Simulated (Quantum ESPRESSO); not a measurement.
# Band energies of GaAlN2

```
GaAlN2
1.0
    3.14665     0.00000     0.00000
   -1.57333     2.72508     0.00000
    0.00000     0.00000     5.09823
N Al Ga
2 1 1
Direct
  0.66667   0.33333   0.11253
  0.00000   0.00000   0.62715
  0.00000   0.00000   0.99951
  0.66667   0.33333   0.49720
```

PBE (stringent potentials; Quantum ESPRESSO, PseudoDojo norm-conserving, 114 Ry, no spin-orbit coupling); path ΓMKΓALHA,LM,KH; energies in eV from the valence-band maximum.

```
k (1/Å)  point  band 13  band 14  band 15  band 16  band 17  band 18  band 19  band 20
-------  -----  -------  -------  -------  -------  -------  -------  -------  -------
0.00         Γ    -1.11    -1.11    -0.11     0.00     0.00     2.90     5.56     9.72
0.35              -2.33    -1.42    -1.39    -0.26    -0.19     4.11     6.54     8.86
0.69              -4.41    -3.28    -2.03    -0.91    -0.59     5.44     6.42     7.44
1.04              -4.57    -3.96    -2.42    -1.93    -0.85     5.32     5.92     6.83
1.15         M    -4.65    -3.84    -2.45    -2.08    -0.87     5.26     5.89     6.82
1.37              -4.58    -3.74    -2.95    -2.11    -1.31     5.55     6.28     7.13
1.82         K    -5.08    -4.04    -2.88    -2.64    -2.61     5.03     8.30     8.33
2.13              -4.73    -3.80    -3.45    -2.07    -1.80     5.58     7.54     7.99
2.43              -3.98    -3.78    -2.26    -1.15    -0.90     5.99     7.01     7.84
2.74              -2.56    -2.08    -1.30    -0.41    -0.29     4.45     6.89     8.54
3.05              -1.23    -1.14    -0.21    -0.09    -0.02     3.06     5.67     9.64
3.15         Γ    -1.11    -1.11    -0.11     0.00     0.00     2.90     5.56     9.72
3.52              -1.78    -0.99    -0.99    -0.12    -0.12     4.21     5.70     9.26
3.77         A    -3.09    -0.91    -0.91    -0.21    -0.21     4.94     5.66     9.04
3.87              -3.09    -1.00    -0.93    -0.33    -0.24     5.04     5.74     9.01
4.19              -3.42    -1.77    -1.44    -1.20    -0.68     5.75     6.33     7.95
4.50              -4.72    -2.07    -1.69    -1.58    -1.27     5.28     5.63     8.10
4.81              -5.63    -1.95    -1.82    -1.60    -1.45     4.61     5.16     7.87
4.92         L    -5.70    -1.93    -1.84    -1.62    -1.42     4.56     5.13     7.84
5.25              -5.44    -3.04    -2.97    -1.42    -1.20     5.41     6.03     8.09
5.58         H    -4.96    -4.17    -3.94    -1.29    -1.10     6.63     6.97     7.28
5.85              -5.10    -3.52    -3.38    -1.41    -1.19     6.03     6.54     7.91
6.12              -4.69    -2.50    -2.36    -1.64    -1.43     5.91     6.25     8.49
6.38              -3.76    -1.91    -1.65    -1.46    -1.13     5.97     6.44     7.97
6.74              -3.11    -1.15    -0.97    -0.53    -0.31     5.21     5.88     8.90
6.92         A    -3.09    -0.91    -0.91    -0.21    -0.21     4.94     5.66     9.04
6.92         L    -5.70    -1.93    -1.84    -1.62    -1.42     4.56     5.13     7.84
7.22              -5.22    -2.99    -2.26    -1.51    -1.13     4.58     5.65     7.76
7.53         M    -4.65    -3.84    -2.45    -2.08    -0.87     5.26     5.89     6.82
7.53         K    -5.08    -4.04    -2.88    -2.64    -2.61     5.03     8.30     8.33
7.74              -4.96    -4.37    -2.84    -2.38    -2.21     5.40     7.94     8.27
8.15         H    -4.96    -4.17    -3.94    -1.29    -1.10     6.63     6.97     7.28
```

The PBE gap is direct, 2.90 eV at Γ.

Spin-orbit splittings are left out.

Geometry relaxed with PBEsol.

The structure is a Materials Project entry; no match was found in the copy of COD used, and its stability was not checked.
